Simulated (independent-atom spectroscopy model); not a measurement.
**Na₆Sn₂Se₇: electron backscattering and penetration**

Material: Na₆Sn₂Se₇, density 3.663 g/cm³ (from a DFT-relaxed cell). Monte Carlo simulation with 6000 electron tracks, free-atom Dirac elastic cross sections and the Joy-Luo stopping power; no straggling, secondaries or channelling.

Beam tilt 0° from the normal.

```
beam (keV)  backscatter coefficient  mean exit energy / beam energy  depth holding 99 % of tracks (nm)  median deposition depth (nm)  radius holding 90 % of exits (nm)
        10                     0.32                            0.69                                830                           260                                460
        15                     0.32                            0.70                               1600                           500                                900
        50                     0.33                            0.70                              12000                          3700                               7100
```

Run: 1.9 s of CPU time on 1 thread of Intel(R) Xeon(R) Processor @ 2.60GHz (shared host), peak memory 0.87 GiB.
